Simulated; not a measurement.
A scan (energy against volume; even scaling of the relaxed cell, symmetry kept) gave these values. Method: r2SCAN (plane waves to 500 eV, PAW, scalar-relativistic).

| Quantity | Result |
|---|---|
| Bulk modulus at fixed cell shape B₀ (third-order Birch-Murnaghan fit) | 85.7 GPa |
| Pressure derivative B₀′ (fit) | 4.6 |
| Equilibrium volume of the fit | 21.83 Å³/atom |

Task: Of these crystals, all scanned alike, which one is it?
(A) TiB₂ (AlB2 type, space group P6/mmm)
(B) ZrCd (space group P4/nmm)
(C) CdSe (wurtzite)
(D) Ge₂Sb₂Te₅ (Ge2Sb2Te5-Kooi type, space group P-3m1)

Result: B, ZrCd (space group P4/nmm). The others have, for the bulk modulus at fixed cell shape: CdSe 51.4 GPa, Ge2Sb2Te5 29.3 GPa, TiB2 263 GPa

All were relaxed with their symmetry unable to fall. Spin-orbit coupling is left out. This structure of ZrCd comes from the Materials Project and wasn't matched to a measured cell, so whether it has been observed is unchecked. TiB2 is run without spin polarisation. ZrCd is run without spin polarisation. With the shape held, the modulus is that of even scaling; a crystal free to change shape is softer.

(A scan under strain: stresses follow from slopes of the energy per volume, elastic moduli from its curvatures.)
